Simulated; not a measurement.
# Two states of NiCl2

```xyz
6
Lattice="5.6294 0.0000 0.0000 0.0000 5.6294 0.0000 0.0000 0.0000 3.7005" Properties=species:S:1:pos:R:3 pbc="T T T"
Ni    0.0000    0.0000    0.0000
Ni    2.8147    2.8147    1.8503
Cl    1.7113    1.7113    0.0000
Cl    3.9181    3.9181    0.0000
Cl    4.5261    1.1034    1.8503
Cl    1.1034    4.5261    1.8503
```

The numbers come from plane-wave PAW DFT: r2SCAN, with U_eff = 6.49 eV on Ni d (all-electron-ortho-atomic projectors), 500 eV, 4×4×6 Γ-centred k points, gaussian occupations (width 0.0444 eV). Nothing was relaxed.

State A: Ni1 up, Ni2 up (collinear spin). State B: Ni1 up, Ni2 down (collinear spin).

Task: Compare the two self-consistent states.

Result: State B is lower by 5.8 meV an atom at zero smearing.

| state | free energy (meV/atom) | largest moment in a small sphere (μB) | net moment (μB/cell) | gap on mesh (eV) | pressure (GPa) | largest force (eV/Å) |
| --- | --- | --- | --- | --- | --- | --- |
| A | 5.8 | 1.81 | 4.00 | 3.74 | 1.8 | 0.08 |
| B | 0.0 | 1.79 | 0.00 | 3.85 | 1.6 | 0.08 |

Origin: a known structure type with other elements, at an estimated volume, so it need not be a known compound. Caveats: gaps of Fe, Co and Ni magnets come out low on these datasets.

Time and hardware: of two timed runs behind this (inputs of 6 atoms), the shorter took 52 s of wall time and the longer 72 s, on one thread (processor not recorded). The program was a development build.
